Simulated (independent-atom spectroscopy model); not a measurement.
Model calculation of the specular X-ray reflectivity by Parratt recursion with Névot-Croce roughness and Henke factors; no beam divergence or background; θ is the grazing angle of incidence, not 2θ. Photon energy 10000 eV (λ = 1.2398 Å).

**Question.** A film of Ga₂O₃ lies on Al₂O₃ (density 3.95 g/cm³, roughness 0.6 nm). What thickness, density and surface roughness give this curve?

```csv
θ (°),log₁₀ R
0.08,0.00
0.11,-0.01
0.14,-0.01
0.17,-0.01
0.2,-0.02
0.23,-0.03
0.26,-0.18
0.29,-0.98
0.32,-1.13
0.35,-1.72
0.38,-1.56
0.41,-1.96
0.44,-2.25
0.47,-2.11
0.5,-2.39
0.53,-2.78
0.56,-2.59
0.59,-2.70
0.62,-3.15
0.65,-3.12
0.68,-3.02
0.71,-3.33
0.74,-3.66
0.77,-3.43
0.8,-3.50
0.83,-3.94
0.86,-3.99
0.89,-3.79
0.92,-4.01
0.95,-4.49
0.98,-4.27
1.01,-4.19
1.04,-4.55
1.07,-4.91
1.1,-4.58
1.13,-4.62
1.16,-5.13
1.19,-5.23
1.22,-4.92
1.25,-5.09
```

**Answer.** The curve was made with thickness 31 nm, density 5.64 g/cm³ and roughness 0.8 nm. In a fit the fringe spacing fixes the thickness, the fringe contrast, and the critical angle where the film's is the higher one, the density, and the decay at high angle the roughness. Three successive clear minima on this grid, from 0.95° to 1.19°, give λ/(2Δsin θ) ≈ 30 nm without a refraction correction.
